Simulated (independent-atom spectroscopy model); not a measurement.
## Rb₂ScAgBr₆: electron backscattering and penetration

Material: Rb₂ScAgBr₆, density 3.934 g/cm³ (from a DFT-relaxed cell). Monte Carlo simulation with 6000 electron tracks, free-atom Dirac elastic cross sections and the Joy-Luo stopping power; no straggling, secondaries or channelling.

Beam tilt 45° from the normal.

```csv
beam (keV),backscatter coefficient,mean exit energy / beam energy,depth holding 99 % of tracks (nm),median deposition depth (nm),radius holding 90 % of exits (nm)
10,0.45,0.75,740,200,420
20,0.45,0.76,2300,630,1300
25,0.45,0.76,3300,930,1900
```

Run: 1.5 s of CPU time on 1 thread of Intel(R) Xeon(R) Processor @ 2.60GHz (shared host), peak memory 0.87 GiB.
